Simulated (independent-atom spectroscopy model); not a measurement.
**X-ray reflectivity of Sn / BN / Al₂O₃ / Si₃N₄ / InP**

Calculated: specular X-ray reflectivity by Parratt recursion with Névot-Croce roughness and Henke factors; no beam divergence or background; θ is the grazing angle of incidence, not 2θ. Photon energy 6930.3 eV; layers from the top.

```csv
layer,density (g/cm³),thickness (nm),roughness of its top (nm)
Sn,6.36,8.67,0.32
BN,1.97,55,0.55
Al₂O₃,3.53,35.4,0.43
Si₃N₄,3.13,22.2,0.1
InP,4.81,substrate,0.25
```

| θ (°) | log₁₀ R |
| --- | --- |
| 0.06 | -0.02 |
| 0.07 | -0.02 |
| 0.08 | -0.03 |
| 0.09 | -0.03 |
| 0.1 | -0.03 |
| 0.11 | -0.04 |
| 0.12 | -0.04 |
| 0.13 | -0.05 |
| 0.14 | -0.05 |
| 0.15 | -0.05 |
| 0.16 | -0.06 |
| 0.17 | -0.06 |
| 0.18 | -0.07 |
| 0.19 | -0.07 |
| 0.2 | -0.08 |
| 0.21 | -0.09 |
| 0.22 | -0.10 |
| 0.23 | -0.11 |
| 0.24 | -0.13 |
| 0.25 | -0.10 |
| 0.26 | -0.13 |
| 0.27 | -0.20 |
| 0.28 | -0.10 |
| 0.29 | -0.13 |
| 0.3 | -0.17 |
| 0.31 | -0.30 |
| 0.32 | -0.65 |
| 0.33 | -0.17 |
| 0.34 | -0.30 |
| 0.35 | -0.27 |
| 0.36 | -0.36 |
| 0.37 | -0.62 |
| 0.38 | -0.45 |
| 0.39 | -0.50 |
| 0.4 | -0.44 |
| 0.41 | -0.43 |
| 0.42 | -0.58 |
| 0.43 | -0.71 |
| 0.44 | -0.67 |
| 0.45 | -0.78 |
| 0.46 | -0.83 |
| 0.47 | -0.68 |
| 0.48 | -0.70 |
| 0.49 | -0.89 |
| 0.5 | -1.06 |
| 0.51 | -1.04 |
| 0.52 | -1.13 |
| 0.53 | -1.23 |
| 0.54 | -1.12 |
| 0.55 | -1.09 |
| 0.56 | -1.25 |
| 0.57 | -1.47 |
| 0.58 | -1.55 |
| 0.59 | -1.68 |
| 0.6 | -1.89 |
| 0.61 | -1.72 |
| 0.62 | -1.57 |
| 0.63 | -1.71 |
| 0.64 | -2.14 |
| 0.65 | -2.39 |

The reflectivity stays below one half from 0.36° on. Away from its ends the grid shows 10 minima deeper than 0.02 in log₁₀ R, and log₁₀ R is -2.4 at 0.65°.
